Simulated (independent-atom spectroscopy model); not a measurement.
X-ray reflectivity of Ga₂O₃ / GaN / ZnSe / In₂O₃ / SiO₂

Model calculation of the specular X-ray reflectivity by Parratt recursion with Névot-Croce roughness and Henke factors; no beam divergence or background; θ is the grazing angle of incidence, not 2θ. Photon energy 8047.8 eV; layers from the top.

```tsv
layer	density (g/cm³)	thickness (nm)	roughness of its top (nm)
Ga₂O₃	5.79	13.1	0.47
GaN	5.26	7.16	0.97
ZnSe	4.94	11.3	0.55
In₂O₃	6.76	22.8	0.49
SiO₂	2.2	substrate	0.95
```

```
θ (°)  log₁₀ R
 0.07     0.00
 0.09    -0.01
 0.11    -0.01
 0.13    -0.01
 0.15    -0.01
 0.17    -0.01
 0.19    -0.01
 0.21    -0.01
 0.23    -0.02
 0.25    -0.02
 0.27    -0.03
 0.29    -0.04
 0.31    -0.08
 0.33    -0.49
 0.35    -0.20
 0.37    -0.79
 0.39    -1.15
 0.41    -1.26
 0.43    -0.95
 0.45    -1.21
 0.47    -3.08
 0.49    -1.56
 0.51    -1.69
 0.53    -1.93
 0.55    -1.66
 0.57    -1.96
 0.59    -3.02
 0.61    -1.90
 0.63    -1.76
 0.65    -2.10
 0.67    -2.47
 0.69    -2.36
 0.71    -2.75
 0.73    -3.40
 0.75    -2.40
 0.77    -2.26
 0.79    -2.62
 0.81    -3.27
 0.83    -2.85
 0.85    -2.83
```

The reflectivity stays below one half from 0.37° on. Away from its ends the grid shows 8 minima deeper than 0.02 in log₁₀ R, and log₁₀ R is -2.8 at 0.85°.
